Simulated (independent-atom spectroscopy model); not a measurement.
Calculated: specular X-ray reflectivity by Parratt recursion with Névot-Croce roughness and Henke factors; no beam divergence or background; θ is the grazing angle of incidence, not 2θ. Photon energy 6930.3 eV (λ = 1.7890 Å).

Problem. A film of NbN lies on Al₂O₃ (density 3.95 g/cm³, roughness 0.32 nm). What thickness, density and surface roughness give this curve?

(θ (°), log₁₀ R): (0.100, -0.01), (0.150, -0.02), (0.200, -0.03), (0.250, -0.04), (0.300, -0.05), (0.350, -0.08), (0.400, -0.14), (0.450, -0.30), (0.500, -0.75), (0.550, -1.57), (0.600, -1.43), (0.650, -1.36), (0.700, -1.57), (0.750, -2.03), (0.800, -2.51), (0.850, -2.29), (0.900, -2.12), (0.950, -2.16), (1.000, -2.40), (1.050, -2.83), (1.100, -3.12), (1.150, -2.86), (1.200, -2.68), (1.250, -2.70), (1.300, -2.89), (1.350, -3.26), (1.400, -3.59), (1.450, -3.38), (1.500, -3.16), (1.550, -3.11), (1.600, -3.24), (1.650, -3.53), (1.700, -3.91), (1.750, -3.85), (1.800, -3.59), (1.850, -3.48), (1.900, -3.53), (1.950, -3.74), (2.000, -4.09), (2.050, -4.25), (2.100, -4.02), (2.150, -3.84), (2.200, -3.81), (2.250, -3.94), (2.300, -4.21), (2.350, -4.50), (2.400, -4.42), (2.450, -4.19), (2.500, -4.10), (2.550, -4.14)

Solution. The curve was made with thickness 15.5 nm, density 7.7 g/cm³ and roughness 0.17 nm. In a fit the fringe spacing fixes the thickness, the fringe contrast, and the critical angle where the film's is the higher one, the density, and the decay at high angle the roughness. Three successive clear minima on this grid, from 1.7° to 2.35°, give λ/(2Δsin θ) ≈ 16 nm without a refraction correction.
